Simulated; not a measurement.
# Which functional gives which lattice for CaSiAu?

Starting cell:

```cif
data_structure
_symmetry_space_group_name_H-M 'P 1'
_symmetry_Int_Tables_number 1
_cell_length_a 4.3215
_cell_length_b 4.3215
_cell_length_c 3.9537
_cell_angle_alpha 90.000
_cell_angle_beta 90.000
_cell_angle_gamma 120.000
_cell_volume 63.94
loop_
_atom_site_label
_atom_site_type_symbol
_atom_site_fract_x
_atom_site_fract_y
_atom_site_fract_z
_atom_site_occupancy
Au1 Au 0.33333 0.66667 0.50000 1
Ca1 Ca 0.00000 0.00000 0.00000 1
Si1 Si 0.66667 0.33333 0.50000 1
```

Plane waves and PAW, scalar-relativistic (no spin–orbit coupling), 6×6×6 k-mesh. No spin polarisation. In the setting of the table the starting cell (space group P-6m2) has 4.321 × 4.321 × 3.954 Å, angles 90.0 / 90.0 / 120.0°. Each functional was followed to zero pressure with shape and atoms relaxed, then fitted over four more volumes within ±4 % of it.

(1) What cell, stiffness and gap does each give?

Results:

(1) 
| functional | V0 (Å³/atom) | cell | B0 (GPa) | B′ from the pressures | gap on the mesh | cutoff (eV) |
| --- | --- | --- | --- | --- | --- | --- |
| r2SCAN + rVV10 | 21.09 | 4.294 × 4.294 × 3.965 Å, angles 90.0 / 90.0 / 120.0° | 66 | – | zero (metallic on this mesh) | 500 |
| r2SCAN + D3(BJ)-ATM | 21.07 | 4.291 × 4.291 × 3.966 Å, angles 90.0 / 90.0 / 120.0° | 65 | – | zero (metallic on this mesh) | 500 |
| BLYP + D3(BJ) | 20.32 | 4.313 × 4.313 × 3.784 Å, angles 90.0 / 90.0 / 120.0° | 66 | – | zero (metallic on this mesh) | 420 |

The volumes span 3.8 %, from BLYP + D3(BJ) to r2SCAN + rVV10, while B0 hardly moves (65 to 66 GPa). B′ is left blank where a third-order fit to these five points leaves it in doubt. Pairwise dispersion terms leave out the screening by a metal's electrons, and so tend to pull metals in too far. Of 5 runs of this kind 2 are left out: 2 are in doubt (a loose fit, a gap or moment that comes and goes along the fit, no cell at zero pressure, a state that may not be the lowest or a known fault).

Caveats: the structure was taken from the Materials Project database, whose cells are computed, and wasn't matched to a measured crystal.

Points behind the fit for r2SCAN + rVV10:

```tsv
V (Å³/atom)	E − Emin (meV/atom)	P (GPa)
20.260	7.68	3.02
20.682	1.76	1.46
21.104	0.00	0.05
21.526	1.73	-1.23
21.948	6.39	-2.22
```

Time and hardware: 18 of the runs behind this (inputs of 3 atoms) took 2.6 to 14 s of wall time each (median 9.1 s), on 4 threads of Arm Neoverse V1. Launch command: `dft run input.yaml --threads 4 --pin off --max-ram 8192MiB --backend cpu --events-out ev --progress --plain --runs-dir out`. The hosts were shared, so the times are rough. The program was a development build.
